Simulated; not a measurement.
# Two inputs for Bi₂Te₂Pb₂S₃

This input was run with an electronic-structure code:

```yaml
crystal:
  lattice:
    - [2.25456919, 0.0, 0.0]
    - [-1.1272846, 1.95251419, 0.0]
    - [0.0, 0.0, 17.89569191]
  atoms:
    - { symbol: Bi, position: [0.3333333333, 0.6666666667, 0.2029348125] }
    - { symbol: Bi, position: [0.6666666667, 0.3333333333, 0.7970651875] }
    - { symbol: Bi, position: [0.3333333333, 0.6666666667, 0.3980702282] }
    - { symbol: Bi, position: [0.6666666667, 0.3333333333, 0.6019297718] }
    - { symbol: Te, position: [0.3333333333, 0.6666666667, 0.7440841264] }
    - { symbol: Te, position: [0.6666666667, 0.3333333333, 0.2559158736] }
    - { symbol: Te, position: [0.0, 0.0, 0.3450701075] }
    - { symbol: Te, position: [0.0, 0.0, 0.6549298925] }
    - { symbol: Pb, position: [0.3333333333, 0.6666666667, 0.898963143] }
    - { symbol: Pb, position: [0.6666666667, 0.3333333333, 0.101036857] }
    - { symbol: Pb, position: [0.0, 0.0, 0.0] }
    - { symbol: Pb, position: [0.0, 0.0, 0.5] }
    - { symbol: S, position: [0.0, 0.0, 0.8488224881] }
    - { symbol: S, position: [0.0, 0.0, 0.1511775119] }
    - { symbol: S, position: [0.3333333333, 0.6666666667, 0.0504411393] }
    - { symbol: S, position: [0.6666666667, 0.3333333333, 0.9495588607] }
    - { symbol: S, position: [0.3333333333, 0.6666666667, 0.550243553] }
    - { symbol: S, position: [0.6666666667, 0.3333333333, 0.449756447] }
kpoints:
  mp_grid: { grid: [8, 8, 1] }
scf:
  occupations: { method: fermi_dirac, width: 0.02 }
  max_iter: 100
hamiltonian:
  xc: pbe
  pseudopotentials: { kind: paw }
output:
  forces: true
  stress: true
  populations: true
  efg:
    quadrupole_moments_barn: { Bi: -0.516, S: -0.0694 }
    contact_densities: true
```

It converged. Of its output the block on the nuclei alone is shown, without the SCF iterations, energies, forces and stress (one atom of each set):

```
--- PAW observables at the nuclei: V_zz in 10²¹ V/m², potentials from the cell's mean, atoms counted from 1 ---
  atom   1  Bi V_zz =   +40.802361   η = 0.0000   by run symmetry: allowed   C_q = -509.0839 MHz
            electrostatic potential = -17910.626464 V   contact ρ = 17906723.985204 e/Å³
  atom   3  Bi V_zz =   +32.738093   η = 0.0000   by run symmetry: allowed   C_q = -408.4674 MHz
            electrostatic potential = -17910.618023 V   contact ρ = 17906735.073666 e/Å³
  atom   5  Te V_zz =    -3.843123   η = 0.0000   by run symmetry: allowed
            electrostatic potential = -8729.995594 V   contact ρ = 1468804.532811 e/Å³
  atom   7  Te V_zz =    +1.732478   η = 0.0000   by run symmetry: allowed
            electrostatic potential = -8730.094896 V   contact ρ = 1468809.804976 e/Å³
  atom   9  Pb V_zz =    -6.662554   η = 0.0000   by run symmetry: allowed
            electrostatic potential = -17559.797876 V   contact ρ = 16532857.751592 e/Å³
  atom  11  Pb V_zz =    -5.729471   η = 0.0000   by run symmetry: allowed
            electrostatic potential = -17559.613060 V   contact ρ = 16532924.877114 e/Å³
  atom  12  Pb V_zz =   -17.895919   η = 0.0000   by run symmetry: allowed
            electrostatic potential = -17559.857306 V   contact ρ = 16532828.396118 e/Å³
  atom  13  S  V_zz =    +6.914287   η = 0.0000   by run symmetry: allowed   C_q = -11.6028 MHz
            electrostatic potential = -1721.255168 V   contact ρ = 19783.175710 e/Å³
  atom  15  S  V_zz =    -1.737938   η = 0.0000   by run symmetry: allowed   C_q = +2.9164 MHz
            electrostatic potential = -1720.067333 V   contact ρ = 19780.915391 e/Å³
  atom  17  S  V_zz =    +5.397065   η = 0.0000   by run symmetry: allowed   C_q = -9.0567 MHz
            electrostatic potential = -1721.350974 V   contact ρ = 19782.911318 e/Å³
```

Question: Can these gradients be trusted, and how do they compare with a run on standard settings?

Answer: No. Against the standard input the change is `crystal.lattice`: [[4.26052, 0.0, 0.0], [-2.13026, 3.6897185533, 0.0], [0.0, 0.0, 33.81797]] → [[2.25456919, 0.0, 0.0], [-1.1272846, 1.95251419, 0.0], [0.0, 0.0, 17.89569191]]; `scf.max_iter`: not typed → 100. A site carries the number of its first atom; V_zz in 10²¹ V/m².

| site | atom | V_zz standard | η standard | V_zz here | η here |
| --- | --- | --- | --- | --- | --- |
| Bi1 | 1 | -0.73 | 0.00 | 40.8 | 0.00 |
| Bi3 | 3 | -0.78 | 0.00 | 32.7 | 0.00 |
| Te5 | 5 | 0.95 | 0.00 | -3.84 | 0.00 |
| Te7 | 7 | 1.06 | 0.00 | 1.73 | 0.00 |
| Pb9 | 9 | 0.70 | 0.00 | -6.66 | 0.00 |
| Pb11 | 11 | 0.62 | 0.00 | -5.73 | 0.00 |
| Pb12 | 12 | 0.85 | 0.00 | -17.90 | 0.00 |
| S13 | 13 | 0.093 | 0.00 | 6.91 | 0.00 |
| S17 | 17 | 0.091 | 0.00 | 5.40 | 0.00 |
| S15 | 15 | -0.34 | 0.00 | -1.74 | 0.00 |

The largest change of V_zz is on Bi1, from -0.73 to 40.8. Small gradients that grow severalfold: S15 (-0.34 to -1.74), S13 (0.093 to 6.91), S17 (0.091 to 5.40). V_zz changes sign on Te5 (same axis), Pb12 (same axis), Bi3 (same axis), Bi1 (same axis), Pb9 (same axis), Pb11 (same axis). At these positions, which the reference run relaxed to, the changed run has forces up to 154.1 eV/Å, so its atoms aren't at their own equilibrium. Its pressure is 5473 GPa, against 1 GPa in the reference run. The gap closes in the changed run, so its gradients also hang on the k-mesh and the smearing. The changed input holds a lattice far too small, so its numbers aren't properties of the crystal.

On the reference run: Spin–orbit coupling is left out, which by the program's warning shifts gradients at and beside heavy atoms such as Bi and Pb by some per cent, and by up to a factor of two. With a gap of 0.4 eV on this mesh, small gradients can still move by 0.1 × 10²¹ V/m² or more as the k-mesh gets denser.

Time and hardware: of two timed runs behind this (inputs of 18 atoms), the shorter took 44 s of wall time and the longer 60 s, on 4 threads of Arm Neoverse V1. Launch command: `dft run input.yaml --threads 4 --pin off --max-ram 8192MiB --backend cpu --events-out ev --progress --plain --runs-dir out`. The hosts were shared, so the times are rough. The program was a development build.
